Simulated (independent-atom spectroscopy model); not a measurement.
## Simulated characterisation of InGa₂N₃

Density 6.319 g/cm³ (from a DFT-relaxed cell); formula mass 296 g/mol; mass fractions In 38.8 %, Ga 47.1 %, N 14.2 %.

**Electron mean free paths.** Computed with TPP-2M (inelastic) and free-atom Dirac partial waves (elastic, transport); the effective attenuation length for overlayers is L = λ(1 − 0.738 ω) with albedo ω = λ/(λ + λ_tr). The TPP-2M gap parameter is set to 0, which shortens the paths if the solid is an insulator. Both formulas are extrapolated above 2 keV.

TPP-2M valence count per formula unit: 24; free-electron plasmon energy 20.6 eV.

| energy (eV) | inelastic λ (nm) | elastic (nm) | transport (nm) | albedo | attenuation length (nm) |
| --- | --- | --- | --- | --- | --- |
| 200 | 0.655 | 0.441 | 1.17 | 0.360 | 0.481 |
| 500 | 1.16 | 0.695 | 2.52 | 0.315 | 0.888 |
| 1900 | 3.14 | 1.53 | 13.1 | 0.194 | 2.69 |
| 2000 | 3.27 | 1.58 | 14.0 | 0.190 | 2.82 |
| 5000 | 6.90 | 2.84 | 53.2 | 0.115 | 6.32 |
| 8000 | 10.2 | 3.93 | 110 | 0.085 | 9.58 |
| 8970 | 11.3 | 4.25 | 132 | 0.079 | 10.6 |
| 10000 | 12.3 | 4.58 | 156 | 0.073 | 11.7 |

**Photoelectron survey.** Simulated without chemical shifts from Dirac-Slater cross sections, dipole angular factors and TPP-2M paths; analyser transmission is flat. The TPP-2M gap parameter is set to 0, which shortens the paths if the solid is an insulator. At this photon energy non-dipole terms are ignored and TPP-2M is extrapolated. Listed are full shells bound by more than 14 eV, with kinetic energy above 150 eV and area above 1 % of the strongest (a doublet is listed only if both partners pass the cuts on binding and kinetic energy, and then whole if its stronger partner passes 1 %); Auger lines and the 2s levels of N, O and F are left out, and shallow levels are bands in real solids.

Conditions: photon energy 2984.3 eV, 54.7° between source and analyser.

| binding energy (eV) | assignment | relative intensity |
| --- | --- | --- |
| 16.9 | In 4d5/2 | 4.0 |
| 17.7 | In 4d3/2 | 2.9 |
| 18.7 | Ga 3d | 3.9 |
| 73.5 | In 4p | 13.4 |
| 100.0 | Ga 3p3/2 | 16.0 |
| 103.5 | Ga 3p1/2 | 8.5 |
| 122.9 | In 4s | 4.7 |
| 159.5 | Ga 3s | 13.0 |
| 401.6 | N 1s | 14.8 |
| 443.9 | In 3d5/2 | 31.2 |
| 451.4 | In 3d3/2 | 21.9 |
| 665.3 | In 3p3/2 | 42.5 |
| 703.2 | In 3p1/2 | 22.2 |
| 827.2 | In 3s | 18.0 |
| 1116.4 | Ga 2p3/2 | 100.0 |
| 1143.2 | Ga 2p1/2 | 52.3 |
| 1299.0 | Ga 2s | 54.2 |
